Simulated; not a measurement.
A starting guess for Zn₃GaNO₃:

```yaml
crystal:
  lattice:
    - [3.23475, 0.00000, 0.00000]
    - [-1.61738, 2.80138, 0.00000]
    - [0.00000, 0.00000, 10.40273]
  atoms:
    - { symbol: Ga, position: [0.33333, 0.66667, 0.00000] }
    - { symbol: N, position: [0.33333, 0.66667, 0.18804] }
    - { symbol: Zn, position: [0.66667, 0.33333, 0.24743] }
    - { symbol: O, position: [0.66667, 0.33333, 0.43808] }
    - { symbol: Zn, position: [0.33333, 0.66667, 0.49828] }
    - { symbol: O, position: [0.33333, 0.66667, 0.68894] }
    - { symbol: Zn, position: [0.66667, 0.33333, 0.74914] }
    - { symbol: O, position: [0.66667, 0.33333, 0.93979] }
```

### Question
What pressure and largest force component does r²SCAN (plane waves, PAW) find here?

### Answer
1.1 GPa and 3.40 eV/Å.

### Question
Cell and atoms are relaxed under the start's symmetry. What changes?

### Answer
The volume grows by 1.0 % and the energy changes by -51 meV/atom; space group P3m1. Structure at the end of this first relaxation, on a coarse k-mesh:
```yaml
crystal:
  lattice:
    - [3.25953, 0.00000, 0.00000]
    - [-1.62976, 2.82284, 0.00000]
    - [0.00000, 0.00000, 10.34769]
  atoms:
    - { symbol: Ga, position: [0.33333, 0.66667, 0.01239] }
    - { symbol: N, position: [0.33333, 0.66667, 0.18790] }
    - { symbol: Zn, position: [0.66667, 0.33333, 0.24579] }
    - { symbol: O, position: [0.66667, 0.33333, 0.44597] }
    - { symbol: Zn, position: [0.33333, 0.66667, 0.49120] }
    - { symbol: O, position: [0.33333, 0.66667, 0.69199] }
    - { symbol: Zn, position: [0.66667, 0.33333, 0.73563] }
    - { symbol: O, position: [0.66667, 0.33333, 0.93883] }
```

The start of the workflow was typed in or built on a structure type; neither database checked (COD, Materials Project) lists it. Whether it is the stable phase at ambient conditions was not checked. Symmetry was held in the r²SCAN relaxation; whether a distortion lowers the energy is not shown.

Potentials: the earlier of the program's two PAW sets. The files were generated under PBE; for other functionals the program regenerates the frozen cores, and for LDA and PBEsol the local potential too.
